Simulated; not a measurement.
## Cs2Au and its competing phases

Theory: DFT PBE, scalar-relativistic, plane waves, PAW. Settings: cutoff 420 eV, Γ-centred meshes spaced at most about 0.3 Å⁻¹, and about 0.25 Å⁻¹ or finer for metals (2π included), Gaussian smearing. No spin polarisation.

Energies over the elements count from the elements' standard structures at the same level, with no fitted energy shifts.

All energies are static (0 K, no zero-point motion). The k mesh leaves some 4 meV/atom of noise in the energy of each metallic cell. Spin–orbit coupling, which can matter for Au, is left out.

The competitors are the elements and 1 reference phase of this chemical system (from databases or known types: CsAu), relaxed at the same level; other known phases may be missing.

The candidate was reached from: close-packed layers stacked ABC.

Space group P-3m1 (No. 164). a = 5.262 Å, b = 5.262 Å, c = 8.811 Å, α = 90.00°, β = 90.00°, γ = 120.00°
| atom | site | symmetry | x | y | z |
| --- | --- | --- | --- | --- | --- |
| Cs | 2d | 3m. | 0.3333 | 0.6667 | 0.2261 |
| Au | 1a | -3m. | 0.0000 | 0.0000 | 0.0000 |

The lowest competing mixture at this composition:

```
phase      space group   source  share of atoms  ΔE_f (eV/atom)
   Cs                -  element          0.3333         -0.0025
 CsAu  Pm-3m (No. 221)      COD          0.6667          -0.321
```

The lowest database cell of Cs (-0.0025) lies slightly below the reference, hence the non-zero entry.

Q: What are the hull's energy here, the candidate's formation energy and its margin?

A: The hull lies at -0.215 eV/atom, the weighted sum of the last column. The candidate has -0.229 eV/atom, which is 14 meV/atom below it. The candidate matches no cell in the subsets of the Crystallography Open Database and the Materials Project at hand. So it is stable against the phases compared, though an unlisted phase or errors of the functional could undo that. Whether it is a true minimum wasn't tested by phonons. It has the cadmium iodide type.
